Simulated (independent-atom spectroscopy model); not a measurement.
Simulated survey. Each area is atoms × Dirac-Hartree-Slater cross section × dipole angular factor (unpolarised light) × TPP-2M mean free path, with flat transmission and tabulated elemental binding energies, so there are no chemical shifts. The TPP-2M gap parameter is set to 0, which shortens the paths if the solid is an insulator. At this photon energy non-dipole terms are ignored and TPP-2M is extrapolated. Listed are full shells bound by more than 14 eV, with kinetic energy above 150 eV and area above 1 % of the strongest (a doublet is listed only if both partners pass the cuts on binding and kinetic energy, and then whole if its stronger partner passes 1 %); Auger lines and the 2s levels of N, O and F are left out, and shallow levels are bands in real solids. Conditions: photon energy 2984.3 eV, 45° between source and analyser; density 6.98 g/cm³.

Question: Every element of the compound shows at least one peak. Which elements are present, and in what ratio?

```csv
binding energy (eV),relative intensity
66.2,7.0
68.0,3.7
73.5,5.6
94.6,2.7
110.8,6.1
117.8,18.7
122.2,14.8
136.0,2.4
162.5,3.7
163.6,1.9
230.9,7.7
385.0,43.3
405.7,30.9
609.5,25.9
720.5,11.1
846.2,8.2
852.7,47.3
870.0,24.8
1008.6,29.8
2389.0,100.0
2472.0,36.4
2485.0,64.5
```

In this model the signal per atom, relative to the largest, is 0.236 for the peak at 852.7, 1.00 for the peak at 2389.0, 0.182 for the peak at 2472.0.

Answer: TlNi₂S₂. Assignments: 66.2 Ni 3p3/2, 68.0 Ni 3p1/2, 73.5 Tl 5p3/2, 94.6 Tl 5p1/2, 110.8 Ni 3s, 117.8 Tl 4f7/2, 122.2 Tl 4f5/2, 136.0 Tl 5s, 162.5 S 2p3/2, 163.6 S 2p1/2, 230.9 S 2s, 385.0 Tl 4d5/2, 405.7 Tl 4d3/2, 609.5 Tl 4p3/2, 720.5 Tl 4p1/2, 846.2 Tl 4s, 852.7 Ni 2p3/2, 870.0 Ni 2p1/2, 1008.6 Ni 2s, 2389.0 Tl 3d5/2, 2472.0 S 1s, 2485.0 Tl 3d3/2. Intensity over signal per atom gives Ni 47.3/0.236 ≈ 200, Tl 100.0/1.00 ≈ 100, S 36.4/0.182 ≈ 200, in the ratio 2 : 1 : 2.
